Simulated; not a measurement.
An input:

Input:
```yaml
crystal:
  lattice:
    - [0.0, 1.9468125104, 1.9468125104]
    - [1.9468125104, 0.0, 1.9468125104]
    - [1.9468125104, 1.9468125104, 0.0]
  atoms:
    - { symbol: Pt, position: [0.0, 0.0, 0.0] }
kpoints:
  mp_grid: { grid: [18, 18, 18] }
  band_path:
    path:
      - [[0.0, 0.0, 0.0], [0.5, 0.0, 0.5], [0.625, 0.25, 0.625]]  # Γ-X-U
      - [[0.375, 0.375, 0.75], [0.0, 0.0, 0.0], [0.5, 0.5, 0.5], [0.5, 0.25, 0.75], [0.5, 0.0, 0.5]]  # K-Γ-L-W-X
    npoints: 18
basis: { xc_grid: 2 }
hamiltonian:
  xc: lda
  pseudopotentials: { paw: { folder: ./paw }, kind: paw }
scf:
  n_extra_bands: 8
  convergence: { dr2_threshold: 0.0000000001 }
  occupations: { method: gaussian, width: 0.1 }
checkpoint: { write: metal.run }
output:
  forces: true
  stress: true
  eigenvalues: true
  cutoff_correction: 700 eV
  dos:
    e_range: [-15.0, 12.0]
    de: 0.05
    nscf_kmesh: { grid: [27, 27, 27] }
    projected: { site_lists: { cell: [Pt] } }
```

How many symmetry operations and irreducible k-points will the run report?

48 operations, 195 of 5832 k-points.

With a cutoff of 420 eV, how many plane waves at Γ?

283.

It took very roughly 12 core-seconds on shared server cores.

Space group Fm-3m (fcc (Cu type)). Symmetry was held in the LDA relaxation. No spin polarisation was allowed. Scalar-relativistic: spin–orbit coupling is off unless named, which matters more the heavier the elements.

Potentials: the earlier of the program's two PAW sets. The files were generated under PBE; for other functionals the program regenerates the frozen cores, and for LDA and PBEsol the local potential too.

The program is a plane-wave DFT code.
